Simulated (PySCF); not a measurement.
C4H6Si (SMILES C1=C[SiH2]C=C1): properties at several levels of theory

```json
[
 {"quantity": "dipole moment", "value": "0.66 D", "level": "PBE/def2-TZVP, PySCF", "conditions": "[1]"},
 {"quantity": "dipole moment", "value": "0.68 D", "level": "PBE0/def2-TZVP, PySCF", "conditions": "[2]"},
 {"quantity": "dipole moment", "value": "0.69 D", "level": "PBE0/def2-TZVP, PySCF", "conditions": "[1]"},
 {"quantity": "highest occupied level", "value": "-5.81 eV", "level": "PBE/def2-TZVP, PySCF", "conditions": "[1]"},
 {"quantity": "highest occupied level", "value": "-6.79 eV", "level": "PBE0/def2-TZVP, PySCF", "conditions": "[1]"},
 {"quantity": "highest occupied level", "value": "-6.77 eV", "level": "PBE0/def2-TZVP, PySCF", "conditions": "[2]"},
 {"quantity": "mean static polarisability", "value": "70.8 bohr³", "level": "PBE/def2-TZVP, PySCF", "conditions": "[1]"},
 {"quantity": "mean static polarisability", "value": "69.7 bohr³", "level": "PBE0/def2-TZVP, PySCF", "conditions": "[2]"},
 {"quantity": "mean static polarisability", "value": "68.9 bohr³", "level": "PBE0/def2-TZVP, PySCF", "conditions": "[1]"},
 {"quantity": "orbital gap", "value": "3.28 eV", "level": "PBE/def2-TZVP, PySCF", "conditions": "[1]"},
 {"quantity": "orbital gap", "value": "5.17 eV", "level": "PBE0/def2-TZVP, PySCF", "conditions": "[1]"},
 {"quantity": "orbital gap", "value": "5.12 eV", "level": "PBE0/def2-TZVP, PySCF", "conditions": "[2]"}
]
```

[1] gas phase, geometry r2SCAN-D4/def2-SVP. [2] gas phase, geometry PBE-D3(BJ)/def2-SVP.

Each value carries the errors of the level beside it; levels differ from row to row.
